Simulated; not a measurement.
AgCl (rock salt, Fm-3m) at seven volumes, HSE06 (plane waves, PAW), scaled uniformly. One row is withheld.

```csv
V (Å³/atom),P (GPa),gap on the k-mesh (eV)
20.011,?,?
20.670,3.05,2.40
21.330,1.38,2.41
21.990,0.00,2.42
22.649,-1.15,2.44
23.309,-2.09,2.46
23.969,-2.88,2.48
```

Fit the shown pressures and predict the withheld one.

P = (3/2)B₀(x^(7/2) − x^(5/2))[1 + (3/4)(B′ − 4)(x − 1)] with x = (V₀/V)^(2/3). Least squares on the six rows gives V₀ = 21.989 Å³/atom, B₀ = 41.9 GPa, B′ = 5.27. At V = 20.011, x = 1.0649 and P = 5.06 GPa. The run itself gave 5.07 GPa.

Do the same for the gap.

A parabola in y = ln(V/V₀) gives E_g = 2.42 + (0.5)y + (2)y² eV; at y = -0.0943 that is 2.39 eV. The run gave 2.39 eV.

The cell was relaxed with HSE06 under the symmetry of its start. The run is not spin-polarised. Spin–orbit coupling is left out wherever it is not named.

Potentials: the later of the program's two PAW sets.
